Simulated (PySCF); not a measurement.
**CaF2 (SMILES [F][Ca][F]): properties at several levels of theory**

**Molecular properties.** Dipole moment: 4.23 D (B3LYP/def2-TZVPD, PySCF) [1]. Dipole moment: 4.09 D (PBE/def2-TZVPD, PySCF) [1]. Highest occupied level: -8.71 eV (B3LYP/def2-TZVPD, PySCF) [1]. Highest occupied level: -7.08 eV (PBE/def2-TZVPD, PySCF) [1]. Mean static polarisability: 23.1 bohr³ (B3LYP/def2-TZVPD, PySCF) [1]. Mean static polarisability: 25.7 bohr³ (PBE/def2-TZVPD, PySCF) [1]. Orbital gap: 6.64 eV (B3LYP/def2-TZVPD, PySCF) [1]. Orbital gap: 4.74 eV (PBE/def2-TZVPD, PySCF) [1].

[1] gas phase, geometry PBE0-D3(BJ)/def2-TZVP.

Each value carries the errors of the level beside it; levels differ from row to row.
